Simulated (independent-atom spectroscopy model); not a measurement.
Ion backscattering of Li₅Mn₅Co₂O₁₂

Material: Li₅Mn₅Co₂O₁₂, density 4.547 g/cm³ (from a DFT-relaxed cell). Simulated ion backscattering from a thin film (Rutherford cross sections with L'Ecuyer screening, mean atomic weights, no energy loss or resonances); ideal resolution, and atoms about as light as the ion give no peak.

Input settings:

```yaml
task: "rbs"
elements: ["Li", "Mn", "Co", "O"]
counts: [5, 5, 2, 12]
density: 4.547   # g/cm^3
ion: "He"
ion_energy: 2.0   # MeV
scattering_angle: 165   # deg
```

Conditions: 2 MeV ⁴He ions, scattering angle 165°.

```
energy (keV)  assignment  relative intensity  kinematic factor  cross section (b/sr)
         150          Li                0.67            0.0750               0.00550
         732           O                22.0            0.3659                0.0757
        1501          Mn               100.0            0.7505                 0.827
        1531          Co                46.7            0.7653                 0.965
```

Question: How do the shares of the listed intensity compare with the atomic fractions?

Answer: Mn: 59.1 % of the intensity, 20.8 % of the atoms; Co: 27.6 % of the intensity, 8.3 % of the atoms; O: 13.0 % of the intensity, 50.0 % of the atoms; Li: 0.4 % of the intensity, 20.8 % of the atoms. The Rutherford cross section grows roughly as Z².
